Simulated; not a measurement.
SnTeO$_{3}$ in space group R3c (No. 161; Sn on 6a, Te on 6a, O on 18b) under volume change, r²SCAN in a plane-wave PAW code, shape and atoms relaxed at each volume.

```
V (Å³/atom)  E − E(relaxed) (meV/atom)  P (GPa)  gap on the k-mesh (eV)
-----------  -------------------------  -------  ----------------------
20.860                             5.0     0.90                    2.48
21.548                             2.0     0.51                    2.55
22.235                             0.4     0.22                    2.63
22.923                             0.0     0.00                    2.72
23.611                             0.3    -0.15                    2.80
24.298                             1.2    -0.24                    2.90
24.986                             2.5    -0.30                    2.96
```

Problem. What does a third-order Birch–Murnaghan fit give for V₀, B₀ and B′?

Solution. V₀ = 22.94 Å³/atom, B₀ = 5.9 GPa, B′ = 11.0.

Problem. How does the gap respond to pressure near equilibrium?

Solution. dE_g/d ln V ≈ 2.8 eV, so dE_g/dP = −(dE_g/d ln V)/B₀ ≈ -470 meV/GPa (for the gap sampled on this mesh).

The start of the workflow was typed in or built on a structure type; neither database checked (COD, Materials Project) lists it. Whether it is the stable phase at ambient conditions was not checked. Symmetry was held in the r²SCAN relaxation; whether a distortion lowers the energy is not shown. The volume grew by 82 % from the start of the relaxation, as the cell nearly doubled along the hexagonal c axis, so the relaxed structure is far from the one first built. The volume changes in the table are also taken up almost wholly along c: the small B₀ reflects weak bonding along that axis, and no dispersion correction was added to r²SCAN, which matters for such bonding. Scalar-relativistic: spin–orbit coupling is off unless named, which matters more the heavier the elements.

Potentials: the earlier of the program's two PAW sets. The files were generated under PBE; for other functionals the program regenerates the frozen cores, and for LDA and PBEsol the local potential too.
